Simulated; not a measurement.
Here is the system:

AlGa$_{3}$As$_{4}$ in space group P-4m2 (No. 115; Pearson symbol tP8), a = b = 4.008 Å, c = 11.311 Å, α = β = γ = 90.00°.

This is the PBEsol-relaxed structure.

### Question
All from DFT-PBEsol with PAW potentials, unless another level is named. Predict the electronic dielectric constant ε∞ (DFPT).

### Answer
12.7 (xx = yy), 12.6 (zz).

### Question
What about the static dielectric constant ε0 (ions relaxed, cell fixed)?

### Answer
14.7 (xx = yy), 14.6 (zz).

### Question
Give the Born charges (a third of the trace).

### Answer
Ga +2.06 to +2.17, As -2.21 to -2.03, Al +2.08 e.

The start of the workflow was typed in or built on a structure type; neither database checked (COD, Materials Project) lists it. Whether it is the stable phase at ambient conditions was not checked. The PBEsol relaxation kept the symmetry of its start; its stability against distortions is not shown here. Spin–orbit coupling is left out wherever it is not named.

Potentials: the earlier of the program's two PAW sets. The files were generated under PBE; for other functionals the program regenerates the frozen cores, and for LDA and PBEsol the local potential too.
